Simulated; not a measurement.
An input:

Input:
```yaml
crystal:
  lattice:
    - [3.2417175929, 0.0, 0.0]
    - [-1.6208587965, 2.8074097874, 0.0]
    - [0.0, 0.0, 5.1450766072]
  atoms:
    - { symbol: Zr, position: [0.3333333333, 0.6666666667, 0.75] }
    - { symbol: Zr, position: [0.6666666667, 0.3333333333, 0.25] }
kpoints:
  mp_grid: { grid: [14, 14, 8] }
  band_path:
    path:
      - [[0.0, 0.0, 0.0], [0.5, 0.0, 0.0], [0.3333333333, 0.3333333333, 0.0], [0.0, 0.0, 0.0], [0.0, 0.0, 0.5], [0.5, 0.0, 0.5], [0.3333333333, 0.3333333333, 0.5], [0.0, 0.0, 0.5]]  # Γ-M-K-Γ-A-L-H-A
      - [[0.5, 0.0, 0.5], [0.5, 0.0, 0.0]]  # L-M
      - [[0.3333333333, 0.3333333333, 0.5], [0.3333333333, 0.3333333333, 0.0]]  # H-K
    npoints: 12
hamiltonian:
  xc: r2scan
  dispersion: d4
  pseudopotentials: { kind: paw }
scf:
  n_extra_bands: 8
  convergence: { dr2_threshold: 0.0000000001 }
  occupations: { method: gaussian, width: 0.1 }
checkpoint: { write: metal.run }
output:
  forces: true
  stress: true
  eigenvalues: true
  cutoff_correction: 700 eV
  dos:
    e_range: [-15.0, 12.0]
    de: 0.05
    nscf_kmesh: { grid: [22, 22, 12] }
    projected: { site_lists: { cell: [Zr] } }
```

How many symmetry operations and irreducible k-points will the run report?

24 operations, 120 of 1568 k-points.

With a cutoff of 500 eV, how many plane waves at Γ?

1177.

It took around 39 core-seconds (rough) on shared server cores.

Space group P6_3/mmc (hcp (Mg type)). Symmetry was held in the r²SCAN+D4 relaxation. The run is not spin-polarised. The pairwise dispersion correction was not fitted to metals.

Potentials: the later of the program's two PAW sets.

The program is a plane-wave DFT code.
